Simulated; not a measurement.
BAsO$_{4}$ in space group I-4 (No. 82; B on 2d, As on 2a, O on 8g) at seven volumes, plane-wave PAW r²SCAN, shape and atoms relaxed at each. One row is withheld.

| V (Å³/atom) | P (GPa) | gap on the k-mesh (eV) |
|---|---|---|
| 10.396 | 6.06 | 5.67 |
| 10.739 | 3.78 | 5.63 |
| 11.082 | 1.77 | 5.58 |
| 11.424 | 0.01 | 5.53 |
| 11.767 | -1.57 | 5.49 |
| 12.110 | ? | ? |
| 12.453 | -4.24 | 5.38 |

### Question
Fit the shown pressures and predict the withheld one.

### Answer
Third-order Birch–Murnaghan: P = (3/2)B₀(x^(7/2) − x^(5/2))[1 + (3/4)(B′ − 4)(x − 1)] with x = (V₀/V)^(2/3). Least squares on the six rows gives V₀ = 11.424 Å³/atom, B₀ = 55.93 GPa, B′ = 2.97. At V = 12.110, x = 0.9619 and P = -2.99 GPa. The run itself gave -2.97 GPa.

### Question
Do the same for the gap.

### Answer
A parabola in y = ln(V/V₀) gives E_g = 5.53 + (-1.6)y + (-2)y² eV; at y = 0.0583 that is 5.43 eV. The run gave 5.44 eV.

The workflow started from a Materials Project entry (that database holds measured and hypothetical structures alike); the Crystallography Open Database files this formula in space group No. 82, but the cells were not matched. Its standing as an ambient phase is unchecked. The cell was relaxed with r²SCAN under the symmetry of its start; its stability against distortions is not shown here. Scalar-relativistic: spin–orbit coupling is off unless named, which matters more the heavier the elements.

Potentials: the later of the program's two PAW sets.
